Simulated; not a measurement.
LuPb$_{2}$:
```xyz
3
Lattice="-1.9590 1.9590 5.4582 1.9590 -1.9590 5.4582 1.9590 1.9590 -5.4582" Properties=species:S:1:pos:R:3 pbc="T T T"
Lu     0.0000     0.0000     0.0000
Pb     0.0000     0.0000     3.6899
Pb     0.0000     0.0000     7.2265
```

Relaxed with r²SCAN. Special points in fractions of this cell's reciprocal vectors: Γ (0.000, 0.000, 0.000); X (0.000, 0.000, 0.500); P (0.250, 0.250, 0.250); N (0.000, 0.500, 0.000); M (0.500, 0.500, -0.500); S (0.282, 0.718, -0.282); S0 (-0.282, 0.282, 0.282); R (-0.064, 0.064, 0.500); G (0.500, 0.500, -0.064).

### Question
List the band energies nearest the Fermi level at these points for r²SCAN (plane waves, PAW).

### Answer
In eV from the Fermi level; about four levels below and three above (degenerate sets whole), none deeper than 8.9 eV; points with the same levels are listed once.

```tsv
k	below	above
Γ	-5.63 -3.95 -0.02 -0.02	0.22 2.16 3.35
X	-3.44 -1.93 -0.77 -0.76	1.86 2.36 4.61
P	-3.45 -3.45 -1.54 -0.76 -0.76	0.27 4.63 4.67 4.67
N	-5.67 -5.66 -5.64 -3.92 -3.23	0.17 0.62 1.81
M	-5.67 -5.66 -5.66 -0.24	0.17 0.50 0.50
S	-5.64 -4.77 -1.75 -0.32	0.52 2.51 2.82
R	-2.96 -2.23 -0.69 -0.62	1.66 2.63 4.19
```

Space group I4/mmm (MoSi2 or CaC2 type). The workflow started from an entry of the Crystallography Open Database (COD), whose measured cell has a = 3.706 Å and c = 13.12 Å. The relaxed cell is far shorter along c and wider along a, so these levels are those of the relaxed cell, not of the measured structure. Its standing as an ambient phase is unchecked. The r²SCAN relaxation kept the symmetry of its start; whether a distortion lowers the energy is not shown. Scalar-relativistic: spin–orbit coupling is off unless named, which matters more the heavier the elements.

Potentials: the later of the program's two PAW sets.
